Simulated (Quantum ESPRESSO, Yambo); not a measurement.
# Quasiparticle gap of ZnO

```cif
data_O4Zn4
_chemical_formula_sum 'O4 Zn4'
_space_group_name_H-M_alt 'F-43m'
_space_group_IT_number 216
_space_group_name_Hall 'F -4 2 3'
_cell_length_a 4.48614
_cell_length_b 4.48614
_cell_length_c 4.48614
_cell_angle_alpha 90.000
_cell_angle_beta 90.000
_cell_angle_gamma 90.000
loop_
_atom_site_label
_atom_site_type_symbol
_atom_site_symmetry_multiplicity
_atom_site_Wyckoff_symbol
_atom_site_fract_x
_atom_site_fract_y
_atom_site_fract_z
_atom_site_occupancy
O1 O 4 d 0.75000 0.75000 0.75000 1
Zn1 Zn 4 a 0.00000 0.00000 0.00000 1
```
(The calculation used a cell of 2 atoms; values per cell refer to that cell.)

Cell and atoms were relaxed with LDA from Materials Project entry mp-1986, within its symmetry.

Starting point: norm-conserving LDA (Quantum ESPRESSO, 84 Ry, without SOC). G0W0 in Yambo: 6×6×6 Γ-centred k mesh, bands 5 to 61 and a 10 Ry block in the screening, 61 bands in G with the Bruneval-Gonze terminator, plasmon pole fitted at 27.2 eV.

The LDA gap along the band path is 0.77 eV and the LDA gap between the mesh's edge points (Γ → Γ) is 0.77 eV. The G0W0 gap between the same points is 2.40 eV.

| k point | band | E LDA (eV) | E QP (eV) | shift (eV) | Z |
|---|---|---|---|---|---|
| Γ | VB | 0.00 | -0.98 | -0.98 | 0.78 |
| Γ | CB | 0.77 | 1.42 | 0.65 | 0.83 |
| L | VB | -0.87 | -1.91 | -1.04 | 0.78 |
| L | CB | 5.61 | 6.70 | 1.09 | 0.83 |

Energies count from the LDA valence-band maximum.

Nearest settings tried, and what they do to the gap: 27 bands in G: +65 meV. Not varied: bands in W, block, mesh. So the settings aren't converged at that level. Oxides, nitrides and fluorides with a shallow 3d shell are known to need far more bands and larger blocks.

This is not the ordinary phase of the substance.
